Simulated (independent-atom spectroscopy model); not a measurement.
**Ion backscattering of YbFeB₄**

Material: YbFeB₄, density 8.089 g/cm³ (from a DFT-relaxed cell). Simulated ion backscattering from a thin film (Rutherford cross sections with L'Ecuyer screening, mean atomic weights, no energy loss or resonances); ideal resolution, and atoms about as light as the ion give no peak.

Conditions: 2 MeV ⁴He ions, scattering angle 160°.

```tsv
energy (keV)	assignment	relative intensity	kinematic factor	cross section (b/sr)
442	B	1.6	0.2209	0.0261
1514	Fe	13.8	0.7569	0.919
1828	Yb	100.0	0.9142	6.65
```
